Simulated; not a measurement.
A starting guess for Re:

```
CELL_PARAMETERS angstrom
      2.76000     0.00000     0.00000
     -1.38000     2.39023     0.00000
      0.00000     0.00000     4.45740
ATOMIC_POSITIONS crystal
  Re 0.33333 0.66667 0.75000
  Re 0.66667 0.33333 0.25000
```

What pressure does PBE in a plane-wave PAW code find here?

6.4 GPa.

Cell and atoms are relaxed under the start's symmetry. What changes?

The volume grows by 1.7 % and the energy changes by -5 meV/atom; space group P6_3/mmc. Structure at the end of this first relaxation, on a 14×14×8 k-mesh:
```
CELL_PARAMETERS angstrom
      2.77383     0.00000     0.00000
     -1.38691     2.40220     0.00000
      0.00000     0.00000     4.48823
ATOMIC_POSITIONS crystal
  Re 0.33333 0.66667 0.75000
  Re 0.66667 0.33333 0.25000
```

The PBE relaxation kept the symmetry of its start. No spin polarisation was allowed. Scalar-relativistic: spin–orbit coupling is off unless named, which matters more the heavier the elements.

Potentials: the later of the program's two PAW sets.
